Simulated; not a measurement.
TiPbO₃:
```
TiPbO3
1.0
    3.88392     0.00000     0.00000
    0.00000     3.88392     0.00000
    0.00000     0.00000     3.88392
Pb Ti O
1 1 3
Direct
  0.00000   0.00000   0.00000
  0.50000   0.50000   0.50000
  0.00000   0.50000   0.50000
  0.50000   0.50000   0.00000
  0.50000   0.00000   0.50000
```

Relaxed with LDA. Special points in fractions of this cell's reciprocal vectors: Γ (0.000, 0.000, 0.000); X (0.000, 0.500, 0.000); M (0.500, 0.500, 0.000); R (0.500, 0.500, 0.500).

**Question.** List the band energies nearest the valence-band maximum at these points for LDA in a plane-wave PAW code.

**Answer.** In eV from the valence-band maximum; about four levels below and three above (degenerate sets whole), none deeper than 8.9 eV; points with the same levels are listed once.

```tsv
k	below	above
Γ	-1.76 -1.76 -1.76 -1.13 -1.13 -1.13	1.51 1.51 1.51
X	-1.99 -1.13 -1.13 0.00	1.51 2.67 3.36 3.36
M	-2.99 -2.99 -2.23 -1.59 -0.49	3.38 3.38 4.11
R	-4.75 -4.75 -0.55 -0.55 -0.55	3.70 3.70 3.70
```

Space group Pm-3m (cubic perovskite). This is a known high-temperature phase of the composition, computed here at zero pressure and temperature. The cell was relaxed with LDA under the symmetry of its start. At this level the phase is dynamically unstable (imaginary phonons). No spin polarisation was allowed. Spin–orbit coupling is left out wherever it is not named.

Potentials: the later of the program's two PAW sets.
